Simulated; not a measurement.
A starting guess for AgW:

```xyz
4
Lattice="4.5232 0.0000 0.0000 0.0000 2.9940 0.0000 0.0000 0.0000 4.6172" Properties=species:S:1:pos:R:3 pbc="T T T"
W      1.1308     0.0000     3.7492
W      3.3924     0.0000     0.8680
Ag     1.1308     1.4970     1.4452
Ag     3.3924     1.4970     3.1720
```

Task: What pressure and largest force component does plane-wave PAW r²SCAN find here?

Result: 8.3 GPa and 1.67 eV/Å.

Task: Cell and atoms are relaxed under the start's symmetry. What changes?

Result: The volume grows by 4.4 % and the energy changes by -293 meV/atom; space group Pmma. Structure at the end of this first relaxation, on a coarse k-mesh:
```xyz
4
Lattice="4.5937 0.0000 0.0000 0.0000 2.7269 0.0000 0.0000 0.0000 5.2095" Properties=species:S:1:pos:R:3 pbc="T T T"
W      1.1484     0.0000     4.5211
W      3.4453     0.0000     0.6884
Ag     1.1484     1.3634     1.8889
Ag     3.4453     1.3634     3.3206
```

The start of the workflow was typed in or built on a structure type; neither database checked (COD, Materials Project) lists it. Its standing as an ambient phase is unchecked. Symmetry was held in the r²SCAN relaxation; its stability against distortions is not shown here. The run is not spin-polarised. Its formation energy is positive at this level, so the cell may be metastable or incomplete. Spin–orbit coupling is left out wherever it is not named.

Potentials: the earlier of the program's two PAW sets. The files were generated under PBE; for other functionals the program regenerates the frozen cores, and for LDA and PBEsol the local potential too.
